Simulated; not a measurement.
Data:

SnO2:
```
CELL_PARAMETERS angstrom
      4.76854     0.00000     0.00000
      0.00000     4.76854     0.00000
      0.00000     0.00000     3.21139
ATOMIC_POSITIONS crystal
  Sn 0.00000 0.00000 0.00000
  Sn 0.50000 0.50000 0.50000
  O  0.80630 0.80630 0.50000
  O  0.19370 0.19370 0.50000
  O  0.30630 0.69370 0.00000
  O  0.69370 0.30630 0.00000
```

This is the PBEsol-relaxed structure.

**Question.** All from PBEsol (plane waves, PAW), unless another level is named. Give the Born charges (a third of the trace).

**Answer.** Sn +4.27, O -2.14 e.

**Question.** Predict the electronic dielectric constant ε∞ (DFPT).

**Answer.** 4.60 (xx = yy), 4.91 (zz).

Space group P4_2/mnm (rutile). The cell was relaxed with PBEsol under the symmetry of its start. Spin–orbit coupling is left out wherever it is not named.

Potentials: the earlier of the program's two PAW sets. The files were generated under PBE; for other functionals the program regenerates the frozen cores, and for LDA and PBEsol the local potential too.
